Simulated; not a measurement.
TiS2 (CdI2 type)

```
CELL_PARAMETERS angstrom
      3.40998     0.00000     0.00000
     -1.70499     2.95313     0.00000
      0.00000     0.00000     5.74081
ATOMIC_POSITIONS crystal
  Ti 0.00000 0.00000 0.00000
  S  0.33333 0.66667 0.24491
  S  0.66667 0.33333 0.75509
```

The volume is varied about the relaxed value V₀ at fixed cell shape. The atoms relax within the cell's symmetry.

These are r2SCAN+rVV10 (plane waves to 500 eV, PAW, scalar-relativistic) values and carry that method's errors. k mesh 16×16×8 (Γ-centred), Fermi-Dirac smearing 0.05 eV. Stress and pressure are positive under compression. The relaxation of TiS2 began in P3m1 and ended in P-3m1. TiS2 is run without spin polarisation. TiS2 was relaxed with its symmetry unable to fall.

At one point of the scan the stress tensor (GPa) is:

```
   -3.5      0.0      0.0
    0.0     -3.5      0.0
    0.0      0.0     -0.9
```

Question: Which point is it?
A. V/V₀ = 1.010
B. V/V₀ = 1.060
C. V/V₀ = 1.020
D. V/V₀ = 1.030

Answer: B, V/V₀ = 1.060

(A scan under strain: stresses follow from slopes of the energy per volume, elastic moduli from its curvatures.)
